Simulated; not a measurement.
**Structure types of LuAs compared at 51 GPa**

Structure types of LuAs are relaxed in primitive cells with their symmetry kept at 51 GPa, on PAW files; LAPW relaxes the small cells further and takes the PAW cell for the others (marked *). The enthalpy is E + pV at zero temperature, without zero-point motion. Only the types listed were tried, and differences under about 5 meV/atom are mesh noise. The real phase may be another.

Level of theory: DFT with PBEsol, scalar-relativistic, in the program; Fermi–Dirac smearing of 0.1 eV, no spin polarisation. LAPW: all electrons, basis error target 0.5 meV/atom; PAW: frozen-core files, cutoff 420 eV.

k meshes: rocksalt 13×13×13, CsCl 13×13×13, zincblende 12×12×12, NiAs 10×10×6, WC 13×13×12.

Spin–orbit coupling is left out, which matters for the heavy atoms. The PAW files were made under PBE.

**Question.** Which type is lowest in enthalpy, and by how much?

**Answer.** rocksalt, 148 meV/atom below CsCl. The whole table:

```json
{"start type": "rocksalt", "ends as": "rocksalt, Fm-3m", "a, b, c (Å)": "5.042, 5.042, 5.042", "V (Å³/atom)": "16.02", "H − H(lowest), LAPW (meV/atom)": "0.0", "same, PAW": "0.0"}
{"start type": "CsCl", "ends as": "CsCl, Pm-3m", "a, b, c (Å)": "3.115, 3.115, 3.115", "V (Å³/atom)": "15.12", "H − H(lowest), LAPW (meV/atom)": "148.1", "same, PAW": "147.8"}
{"start type": "zincblende", "ends as": "zincblende, F-43m", "a, b, c (Å)": "5.444, 5.444, 5.444", "V (Å³/atom)": "20.17", "H − H(lowest), LAPW (meV/atom)": "2397.9", "same, PAW": "2398.6"}
{"start type": "NiAs*", "ends as": "NiAs, P6_3/mmc", "a, b, c (Å)": "3.434, 3.434, 6.434", "V (Å³/atom)": "16.43", "H − H(lowest), LAPW (meV/atom)": "310.8", "same, PAW": "310.9"}
{"start type": "WC", "ends as": "distorted WC, P-6m2", "a, b, c (Å)": "3.038, 3.038, 3.841", "V (Å³/atom)": "15.35", "H − H(lowest), LAPW (meV/atom)": "468.0", "same, PAW": "467.9"}
```

**Question.** Split the lead of rocksalt over CsCl into energy and pV.

**Answer.** For CsCl less rocksalt: ΔE = +436.7 meV/atom, and p·ΔV = 51 GPa × -0.9067 Å³ × 6.242 meV/(GPa·Å³) = -288.6 meV/atom, together 148.1 meV/atom. rocksalt wins by its internal energy, though it is the less dense.

**Question.** Would CsCl gain on rocksalt at higher pressure?

**Answer.** Yes: dH/dp = V, and its volume is smaller by 0.91 Å³/atom. Held constant, that would close the gap after about 26 GPa more, a rough figure, since the volume difference changes with pressure.

Time and hardware: 10 timed runs behind this (inputs of 2 to 4 atoms) took 8.3 s to 1.8 min of wall time each (median 54 s), on one thread of Intel Xeon 6975P-C (Granite Rapids). Launch command: `dft run input.yaml --threads 1 --pin off --max-ram 3584MiB --backend cpu --events-out ev --progress --plain --runs-dir out`. The hosts were shared with other jobs. The program was a development build.
